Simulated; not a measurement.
With r²SCAN (plane waves, PAW), Li$_{3}$Sb in the hexagonal phase (P6_3/mmc; Li on 4f, Li on 2b, Sb on 2c) relaxes to a = 4.679 Å, c = 8.330 Å. Li on 4f has 4 nearest neighbours from 2.81 Å (tetrahedral); Li on 2b has 3 nearest neighbours from 2.70 Å (trigonal planar). Its formation energy from the elements is -0.74 eV/atom, with no fitted shifts.

It is gapped at this level: 0.86 eV (indirect). The valence maximum lies at Γ and the conduction minimum at K (2 equivalent valleys). HSE06 on the same cell gives 0.95 eV. Gap from r²SCAN with spin–orbit coupling: 0.66 eV. Electrons at the band edge weigh 0.24, 0.33, 0.33 mₑ (principal values).

The bulk modulus is 29.5 GPa. Bader charges are Li +0.86 to +0.87, Sb -2.59 e.

The first step of the workflow began from a Materials Project structure, measured or hypothetical; the Crystallography Open Database files this formula in space group No. 194, but the cells were not matched. Whether it is the stable phase at ambient conditions was not checked. The cell was relaxed with r²SCAN under the symmetry of its start; its stability against distortions is not shown here. The references are the lowest solids computed at this level, not always the standard phases. Scalar-relativistic: spin–orbit coupling is off unless named, which matters more the heavier the elements.

Potentials: the later of the program's two PAW sets.
